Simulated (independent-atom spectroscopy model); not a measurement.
## Ion backscattering of Ca₃Ga₃Ge₃O₁₄

Material: Ca₃Ga₃Ge₃O₁₄, density 4.327 g/cm³ (from a DFT-relaxed cell). Simulated ion backscattering from a thin film (Rutherford cross sections with L'Ecuyer screening, mean atomic weights, no energy loss or resonances); ideal resolution, and atoms about as light as the ion give no peak.

Conditions: 1 MeV ⁴He ions, scattering angle 170°.

```
energy (keV)  assignment  relative intensity  kinematic factor  cross section (b/sr)
         362           O                26.1            0.3625                 0.296
         672          Ca                38.7            0.6718                  2.05
         796          Ga                93.8            0.7960                  4.97
         803          Ge               100.0            0.8033                  5.30
```

Question: How do the shares of the listed intensity compare with the atomic fractions?

Answer: Ge: 38.7 % of the intensity, 13.0 % of the atoms; Ga: 36.3 % of the intensity, 13.0 % of the atoms; Ca: 15.0 % of the intensity, 13.0 % of the atoms; O: 10.1 % of the intensity, 60.9 % of the atoms. The Rutherford cross section grows roughly as Z².
